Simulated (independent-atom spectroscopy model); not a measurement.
## X-ray reflectivity of W / SiO₂

Calculated: specular X-ray reflectivity by Parratt recursion with Névot-Croce roughness and Henke factors; no beam divergence or background; θ is the grazing angle of incidence, not 2θ. Photon energy 8047.8 eV; layers from the top.

```
layer  density (g/cm³)  thickness (nm)  roughness of its top (nm)
    W            17.65            6.67                          1
 SiO₂              2.2       substrate                       0.27
```

(θ (°), log₁₀ R): (0.100, -0.02), (0.150, -0.03), (0.200, -0.04), (0.250, -0.06), (0.300, -0.08), (0.350, -0.11), (0.400, -0.15), (0.450, -0.22), (0.500, -0.31), (0.550, -0.44), (0.600, -0.63), (0.650, -0.90), (0.700, -1.26), (0.750, -1.76), (0.800, -2.53), (0.850, -3.52), (0.900, -2.70), (0.950, -2.38), (1.000, -2.27), (1.050, -2.27), (1.100, -2.34), (1.150, -2.46), (1.200, -2.62), (1.250, -2.83), (1.300, -3.05), (1.350, -3.25), (1.400, -3.39), (1.450, -3.43), (1.500, -3.42), (1.550, -3.41), (1.600, -3.42), (1.650, -3.45), (1.700, -3.50), (1.750, -3.57), (1.800, -3.65), (1.850, -3.74), (1.900, -3.82), (1.950, -3.89), (2.000, -3.96), (2.050, -4.01), (2.100, -4.06), (2.150, -4.11), (2.200, -4.16), (2.250, -4.20), (2.300, -4.25), (2.350, -4.31), (2.400, -4.36), (2.450, -4.41), (2.500, -4.47), (2.550, -4.52)

The reflectivity stays below one half from 0.5° on. Away from its ends the grid shows 1 minimum deeper than 0.02 in log₁₀ R, and log₁₀ R is -4.5 at 2.55°.
